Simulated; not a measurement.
According to the unnamed program at the PBEsol level (PAW), I in the molecular I2 type structure (Cmce) relaxes to a = 7.506 Å, b = 4.393 Å, c = 9.624 Å.

The Kohn–Sham gap is 0.79 eV (indirect).

The PBEsol relaxation kept the symmetry of its start. A crystal of weakly bound units computed without a dispersion correction: the cell and the soft elastic constants depend strongly on that. Spin–orbit coupling is left out wherever it is not named.

Potentials: the earlier of the program's two PAW sets. The files were generated under PBE; for other functionals the program regenerates the frozen cores, and for LDA and PBEsol the local potential too.
